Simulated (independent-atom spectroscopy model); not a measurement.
## Ce₂Ir₇: electron backscattering and penetration

Material: Ce₂Ir₇, density 16.641 g/cm³ (from a DFT-relaxed cell). Monte Carlo simulation with 6000 electron tracks, free-atom Dirac elastic cross sections and the Joy-Luo stopping power; no straggling, secondaries or channelling.

Beam tilt 70° from the normal.

| beam (keV) | backscatter coefficient | mean exit energy / beam energy | depth holding 99 % of tracks (nm) | median deposition depth (nm) | radius holding 90 % of exits (nm) |
| --- | --- | --- | --- | --- | --- |
| 3 | 0.67 | 0.79 | 33 | 6.7 | 20 |
| 15 | 0.69 | 0.85 | 340 | 84 | 180 |
| 30 | 0.69 | 0.86 | 1000 | 260 | 520 |

Run: 0.83 s of CPU time on 1 thread of Intel(R) Xeon(R) Processor @ 2.60GHz (shared host), peak memory 0.87 GiB.
